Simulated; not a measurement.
A comparison from first-principles data. The current through a thin insulator falls as exp(−2kd), with k the slowest decay constant of states in the gap.

α-quartz SiO2 serves as the reference. The Fermi level is put at mid-gap. Of the planes computed for each crystal, the one with the slowest decay is listed. Wanted: the thickness for 4 decades of attenuation, and how many decades a 1.0 nm film gains over the reference.

Where the numbers come from (unnamed code with an older set of its potentials): plane, in the cell as filed, gap, decay constant k, slowest state: r²SCAN, complex band structure, on cells taken as filed or relaxed beforehand.

Whether these are the forms stable at ambient conditions was not checked: Ca2NH (Fd-3m, cF64); CaH2 (Pnma, oP12); TiN2H8F6 (P-3m1, hP17). Cells under pressure at the level used (negative: too large): TiN2H8F6 (P-3m1, hP17) −3 GPa. Spin–orbit coupling is left out unless named.

```csv
crystal,"plane, in the cell as filed",gap on the mesh (eV),k at mid-gap (1/Å),planes computed,slowest state
"Ca2NH (Fd-3m, cF64)",(111),1.89,0.312,1,at Γ
"CaH2 (Pnma, oP12)",(001),3.51,0.362,3,at Γ
"α-quartz SiO2, reference",(111),6.61,0.496,2,at Γ
"TiN2H8F6 (P-3m1, hP17)",(010),5.32,0.551,4,at Γ
```

Definitions used: decades per nm = 2k × 10 Å/ln 10 = 8.686 k; thickness = 4/(decades per nm); extra decades of a 1.0 nm film = 1.0 × (row − reference).

Q: Compute decades per nm, thickness and decades beyond the reference for Ca2NH (Fd-3m, cF64), showing the steps.

A: 
1. decades per nm: 8.686 × 0.312 = 2.710
2. thickness: 4/2.710 = 1.48 nm
3. decades beyond the reference: 1.0 × (2.710 − 4.308) = −1.6

Q: Rank all rows by decades per nm, highest first.

A: The same steps for every row:

```csv
crystal,decades per nm,thickness (nm),decades beyond the reference
"Ca2NH (Fd-3m, cF64)",2.710,1.48,−1.6
"CaH2 (Pnma, oP12)",3.144,1.27,−1.2
"α-quartz SiO2, reference",4.308,0.93,0.0
"TiN2H8F6 (P-3m1, hP17)",4.786,0.84,0.5
```

By decades per nm (highest first): TiN2H8F6 (P-3m1, hP17) (4.786 ± 0.29), α-quartz SiO2 (4.308 ± 0.26), CaH2 (Pnma, oP12) (3.144 ± 0.19), Ca2NH (Fd-3m, cF64) (2.710 ± 0.16). The ± follows from allowances picked for this note (decay constant k 6 %), carried to first order and added in quadrature; ≈ joins neighbours closer than their two ± added in quadrature. 1 of the 3 others clearly beat the reference on this figure.

The gaps are the functional's own, as a rule smaller than measured ones, and k shrinks with them; planes not computed could decay more slowly; interface matching and symmetry filtering by the electrodes are not included. Where several phases of a formula are at hand, those over 0.1 eV/atom above the lowest were not drawn (by r²SCAN where it compared them, else by the largest value; a layered or molecular lowest phase counts only with a dispersion term); other phases could lie lower still. Crystals of Pb, Bi, Tl or Hg, those whose gap spin–orbit coupling moves by over 0.3 eV, and those of Te, I or Sb with no such test at hand were not drawn. Values belong to the structures named, which need not be the stable ones; other polymorphs differ. The rows are a sample and no shortlist: familiar crystals first, some related and some not, whatever their agreement with measurement; tables with many equal figures were not kept. Limits of the draw: gap over 1 eV, no layered crystals, primitive or conventional cells alone; no unfamiliar magnets, and cubic perovskites only if shown or known to be stable. As a rule kept out of such tables: 4f compounds, open-shell compounds run without a Hubbard term, cells found unstable in the tests at hand, cells close to a higher symmetry, and runs set to a pressure or over 12 % in volume from the crystal's fullest run.
